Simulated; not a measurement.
## Trial inputs on AlAg

The reference input for the program (plane-wave DFT with PAW):

```yaml
crystal:
  lattice:
    - [1.4877228952, 0.8589372141, 8.96131]
    - [-1.4877228952, 0.8589372141, 8.96131]
    - [0.0, -1.7178744281, 8.96131]
  atoms:
    - { symbol: Al, position: [0.37457, 0.37457, 0.37457] }
    - { symbol: Al, position: [0.62543, 0.62543, 0.62543] }
    - { symbol: Ag, position: [0.8782, 0.8782, 0.8782] }
    - { symbol: Ag, position: [0.1218, 0.1218, 0.1218] }
basis:
  ecutwfc: 420
kpoints:
  mp_grid: { grid: [6, 6, 6] }
hamiltonian:
  xc: pbe
scf:
  occupations: { method: gaussian, width: 0.1 }
output:
  forces: true
  stress: true
  eigenvalues: true
```

Command:

```bash
dft run input.yaml --threads 1 --pin off --max-ram 1331MiB --backend cpu --events-out ev --progress --plain --runs-dir out
```

The run converges in 8 SCF iterations on 32 irreducible k-points: pressure -0.93 GPa, largest force 0.008 eV/Å, no gap.

The inputs are trials, many of them unsound on purpose. Their numbers show the effect of the settings and aren't properties of the material. Each trial's input is given as a difference from the reference's; energies are extrapolated to zero smearing where there is one, and pressure is positive in compression. Charged cells sit in a uniform background, and their pressures hang on that convention.

Question: Trial 1:

```diff
 crystal:
   atoms:
-    - { symbol: Al, position: [0.62543, 0.62543, 0.62543] }
+    - { symbol: Xx, position: [0.62543, 0.62543, 0.62543] }
 basis:
-  ecutwfc: 420
+  ecutwfc: "9 Ha"
 hamiltonian:
+  pseudopotentials: { kind: nc }
 scf:
+  lower_state_search: standard
+  mixing: { algorithm: broyden, beta: 0.49, ndim: 20 }
+  max_iter: 85
```

What does the program give?

Answer: The program refuses the input:

```text
Error: YAML parse error: error: line 8 column 17: `Xx` is not an element symbol (H … Og, case-exact)
```

Next try, with these keys changed back:

```diff
 crystal:
   atoms:
-    - { symbol: Xx, position: [0.62543, 0.62543, 0.62543] }
+    - { symbol: Al, position: [0.62543, 0.62543, 0.62543] }
```

The run converges in 16 SCF iterations on 32 irreducible k-points: pressure -8.51 GPa (unreliable at so low a cutoff), largest force 1.220 eV/Å (unreliable too), no gap. It warns that the cutoff lies under the recommended one, 960 eV for these potentials.

Question: Trial 2 (volume scaled):

```diff
 crystal:
   lattice:
-    - [1.4877228952, 0.8589372141, 8.96131]
-    - [-1.4877228952, 0.8589372141, 8.96131]
-    - [0.0, -1.7178744281, 8.96131]
+    - [1.4516456531, 0.8381080086, 8.7439984616]
+    - [-1.4516456531, 0.8381080086, 8.7439984616]
+    - [0.0, -1.6762160171, 8.7439984616]
 hamiltonian:
-  xc: pbe
+  xc: lda
```

What does the program give?

Answer: The run converges in 7 SCF iterations on 32 irreducible k-points: pressure -1.54 GPa, largest force 0.248 eV/Å, no gap.

Question: Trial 3 (one atom moved):

```diff
 crystal:
   atoms:
-    - { symbol: Ag, position: [0.8782, 0.8782, 0.8782] }
+    - { symbol: Ag, position: [0.8800598471, 0.8800598471, 0.8800598471] }
+total_charge: -2
-basis:
-  ecutwfc: 420
+basis: {}
 kpoints:
-  mp_grid: { grid: [6, 6, 6] }
+  mp_grid: { kspacing: 0.86 }
 scf:
+  lower_state_search: standard
```

What does the program give?

Answer: The run converges in 11 SCF iterations on 6 irreducible k-points: pressure -4.61 GPa (with the neutralising background of the charged cell), largest force 1.561 eV/Å, no gap.

Question: Trial 4:

```diff
 basis:
-  ecutwfc: 420
+  ecutwfc: 500
+  xc_grid: 1
 kpoints:
-  mp_grid: { grid: [6, 6, 6] }
+  mp_grid: { kspacing: 1.3 }
 hamiltonian:
-  xc: pbe
+  xc: r2scan
 scf:
+  mixing: { beta: 0.084 }
+  initial_density: { chi_scale: 0, normalization: atom }
+  convergence: { dr2_threshold: "1e-7 eV" }
+  max_iter: 66
```

What happens?

Answer: The run converges in 10 SCF iterations on 4 irreducible k-points: pressure 3.45 GPa, largest force 0.245 eV/Å. It warns that the SCF threshold is loose for the stress.

Question: Trial 5:

```diff
+total_charge: -1
```

What does the program give?

Answer: The run converges in 11 SCF iterations on 32 irreducible k-points: pressure -4.02 GPa (with the neutralising background of the charged cell), largest force 0.073 eV/Å, no gap.

Question: Trial 6 (atoms moved):

```diff
 crystal:
   atoms:
-    - { symbol: Al, position: [0.37457, 0.37457, 0.37457] }
-    - { symbol: Al, position: [0.62543, 0.62543, 0.62543] }
-    - { symbol: Ag, position: [0.8782, 0.8782, 0.8782] }
-    - { symbol: Ag, position: [0.1218, 0.1218, 0.1218] }
+    - { symbol: Al, position: [0.3714237227, 0.3695397924, 0.3769422137] }
+    - { symbol: Al, position: [0.7193644701, 0.6081839649, 0.5423710024] }
+    - { symbol: Ag, position: [0.8703175523, 0.894768125, 0.8675312951] }
+    - { symbol: Ag, position: [0.0755038717, 0.165640735, 0.1122351088] }
 basis:
-  ecutwfc: 420
+  ecutwfc: 310
+  ecutrho_ratio: 8
 kpoints:
-  mp_grid: { grid: [6, 6, 6] }
+  mp_grid: { grid: [3, 3, 3] }
 hamiltonian:
-  xc: pbe
+  xc: pw92
 scf:
-  occupations: { method: gaussian, width: 0.1 }
+  occupations: { method: cold }
```

How does this run end?

Answer: The run converges in 8 SCF iterations on 14 irreducible k-points: pressure -8.81 GPa, largest force 0.552 eV/Å. It warns that the cutoff lies under the recommended one, 420 eV for these potentials.

Wall times with 4 atoms in the input, where recorded: r2SCAN single point, 3.3 s; LDA single point (2 runs), 2.2 to 5.2 s each; PBE single point (4 runs), 4.1 to 8 s each. They ran on one thread (processor not recorded). The times give a sense of scale, and aren't a controlled comparison. The program was a development build.
